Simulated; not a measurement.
TaN in space group Pm-3m (No. 221; Ta on 3c, N on 3d) at seven volumes, r²SCAN (plane waves, PAW), scaled uniformly. One row is withheld.

```json
[
 {"V (Å³/atom)": "11.477", "P (GPa)": "33.49"},
 {"V (Å³/atom)": "11.856", "P (GPa)": "20.66"},
 {"V (Å³/atom)": "12.234", "P (GPa)": "9.60"},
 {"V (Å³/atom)": "12.612", "P (GPa)": "0.00"},
 {"V (Å³/atom)": "12.991", "P (GPa)": "?"},
 {"V (Å³/atom)": "13.369", "P (GPa)": "-15.22"},
 {"V (Å³/atom)": "13.747", "P (GPa)": "-21.18"}
]
```

Task: Fit the shown pressures and predict the withheld one.

Result: P = (3/2)B₀(x^(7/2) − x^(5/2))[1 + (3/4)(B′ − 4)(x − 1)] with x = (V₀/V)^(2/3). Least squares on the six rows gives V₀ = 12.614 Å³/atom, B₀ = 293 GPa, B′ = 4.02. At V = 12.991, x = 0.9806 and P = -8.13 GPa. The run itself gave -8.22 GPa.

The start of the workflow was typed in or built on a structure type; neither database checked (COD, Materials Project) lists it. It is not the phase usual at ambient conditions (hexagonal ε-TaN). Symmetry was held in the r²SCAN relaxation; whether a distortion lowers the energy is not shown. The run is not spin-polarised. Spin–orbit coupling is left out wherever it is not named.

Potentials: the earlier of the program's two PAW sets.
